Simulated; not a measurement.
## How far is this Ta₂Al₃Sn from the hull?

Method: DFT PBE, scalar-relativistic, plane waves, PAW. All cells share a 420 eV cutoff and Γ-centred k meshes spaced at most about 0.3 Å⁻¹ (about 0.25 or finer for metals, 2π included). No spin polarisation.

Formation energies are uncorrected and refer to the elements' standard structures at the same level. The references include grey tin.

All energies are static (0 K, no zero-point motion). These runs have no spin–orbit coupling, which can matter for Ta.

The competitors are the elements and 4 reference phases of this chemical system (from databases or known types: Ta2Al, Ta3Sn, TaAl3, TaSn2), relaxed at the same level; other known phases may be missing.

The candidate was reached from: PrGa2Co3 type (P6/mmm).

```xyz
6
Lattice="5.2628 0.0000 0.0000 -2.6314 4.5577 0.0000 0.0000 0.0000 4.7627" Properties=species:S:1:pos:R:3 pbc="T T T"
Ta    0.0000    3.0385    0.0000
Ta    2.6314    1.5192    0.0000
Al    2.6314    0.0000    2.3813
Al   -1.3157    2.2788    2.3813
Al    1.3157    2.2788    2.3813
Sn    0.0000    0.0000    0.0000
```

The lowest competing mixture at this composition:

| phase | space group | source | share of atoms | ΔE_f (eV/atom) |
| --- | --- | --- | --- | --- |
| Sn | - | element | 0.1667 | 0.000 |
| TaAl3 | I4/mmm (No. 139) | COD | 0.5333 | -0.314 |
| Ta2Al | P4_2/mnm (No. 136) | Materials Project | 0.3000 | -0.249 |

**Question.** What are the hull's energy here, the candidate's formation energy and its margin?

**Answer.** The hull lies at -0.242 eV/atom, the weighted sum of the last column. The candidate has -0.049 eV/atom, which is 193 meV/atom above it. The candidate matches no cell in the subsets of the Crystallography Open Database and the Materials Project at hand. It is metastable at best. Shaken at random and relaxed again it fell by 14 meV/atom, so it probably isn't a firm minimum.
